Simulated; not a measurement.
InPt3C: computed property card

InPt$_{3}$C:
```cif
data_CInPt3
_chemical_formula_sum 'In1 Pt3 C1'
_space_group_name_H-M_alt 'P 1'
_space_group_IT_number 1
_cell_length_a 4.19745
_cell_length_b 4.19745
_cell_length_c 4.19745
_cell_angle_alpha 90.000
_cell_angle_beta 90.000
_cell_angle_gamma 90.000
loop_
_space_group_symop_operation_xyz
  'x, y, z'
loop_
_atom_site_label
_atom_site_type_symbol
_atom_site_fract_x
_atom_site_fract_y
_atom_site_fract_z
_atom_site_occupancy
In1 In 0.00000 0.00000 0.00000 1
Pt1 Pt 0.00000 0.50000 0.50000 1
Pt2 Pt 0.50000 0.00000 0.50000 1
Pt3 Pt 0.50000 0.50000 0.00000 1
C1 C 0.50000 0.50000 0.50000 1
```

Space group Pm-3m (No. 221), anti-perovskite; conventional cell a = 4.197 Å, b = 4.197 Å, c = 4.197 Å, α = 90.00°, β = 90.00°, γ = 90.00°.

Method: PBEsol (plane waves, PAW). Geometry: relaxed at this level of theory. Other levels are named where they apply.

**Cell and energy**

```yaml
volume_per_atom: 14.79 Å³
density: 15.99 g/cm³
Formation energy from the elements (no fitted shifts): 0.23 eV/atom
```

**Electronic structure**

```yaml
electronic_character: metallic (no gap)
Density of states at the Fermi level: 0.59 states/eV per atom (mean over ±0.08 eV)
Gap with spin–orbit coupling: none (metallic)
```

**Mechanics**

```yaml
Bulk modulus (Birch–Murnaghan fit): 220 GPa
Pressure derivative B′: 5.0
Elastic constants (relaxed ions, GPa): C11 = 294, C12 = 183, C44 = -6.6
mechanical_stability: unstable (C has a negative eigenvalue)
```

**Phonons**

```yaml
highest_zone_centre_frequency: 375 cm⁻¹
zone_centre_stability: unstable, softest mode 66i cm⁻¹
```

The start of the workflow was typed in or built on a structure type; neither database checked (COD, Materials Project) lists it. Whether it is the stable phase at ambient conditions was not checked. The PBEsol relaxation kept the symmetry of its start. No spin polarisation was allowed. Its formation energy is positive at this level, and the negative C44 and imaginary mode mark this hypothetical cubic cell as a saddle point, not a local minimum. As this level gives no gap, shear constants depend on the k-mesh and smearing (Fermi–Dirac, 0.1 eV here). As this level gives no gap, phonon frequencies hold no LO–TO term and depend on the k-mesh and smearing (Fermi–Dirac, 0.1 eV here). The references are the lowest solids computed at this level, not always the standard phases. Scalar-relativistic: spin–orbit coupling is off unless named, which matters more the heavier the elements.

Potentials: the earlier of the program's two PAW sets. The files were generated under PBE; for other functionals the program regenerates the frozen cores, and for LDA and PBEsol the local potential too.
